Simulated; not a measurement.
TaSiO:
```
TaSiO
1.0
    3.24684     0.00000     0.00000
    0.00000     3.24684     0.00000
    0.00000     0.00000     6.91109
Ta Si O
2 2 2
Direct
  0.00000   0.50000   0.70414
  0.50000   0.00000   0.29586
  0.00000   0.00000   0.00000
  0.50000   0.50000   0.00000
  0.50000   0.00000   0.60303
  0.00000   0.50000   0.39697
```

Relaxed with DFT-PBEsol with PAW potentials. Indices refer to the conventional cell of P4/nmm, a = 3.247 Å, b = 3.247 Å, c = 6.911 Å, α = 90.00°, β = 90.00°, γ = 90.00°.

### Question
Simulate the powder diffraction pattern (Co Kα, λ = 1.79026 Å; lines above 1 %) up to 2θ = 90°.

### Answer
Simulated powder pattern, Co Kα, λ = 1.79026 Å (kinematic, ideal powder, no thermal factors, no anomalous dispersion; the 30 strongest lines at most, above 1 %, up to 2θ = 90°):

```
2θ (°)  d (Å)  I/Imax (%)    hkl
------  -----  ----------  -----
14.88   6.911         8.2  (001)
30.03   3.456          19  (002)
35.47   2.939         100  (101)
44.46   2.366          14  (102)
45.73   2.304          14  (003)
45.90   2.296          27  (110)
48.52   2.179          14  (111)
55.82   1.912          34  (112)
56.91   1.879          18  (103)
62.41   1.728         1.6  (004)
66.80   1.626         8.8  (113)
66.92   1.623          16  (200)
71.87   1.525          16  (104)
75.06   1.469         7.1  (202)
78.09   1.421          24  (211)
80.72   1.382         2.0  (005)
83.93   1.339         5.7  (212)
84.84   1.327          10  (203)
```

The start of the workflow was typed in or built on a structure type; neither database checked (COD, Materials Project) lists it. Whether it is the stable phase at ambient conditions was not checked. The PBEsol relaxation kept the symmetry of its start; whether a distortion lowers the energy is not shown. The run is not spin-polarised. Spin–orbit coupling is left out wherever it is not named.

Potentials: the earlier of the program's two PAW sets. The files were generated under PBE; for other functionals the program regenerates the frozen cores, and for LDA and PBEsol the local potential too.
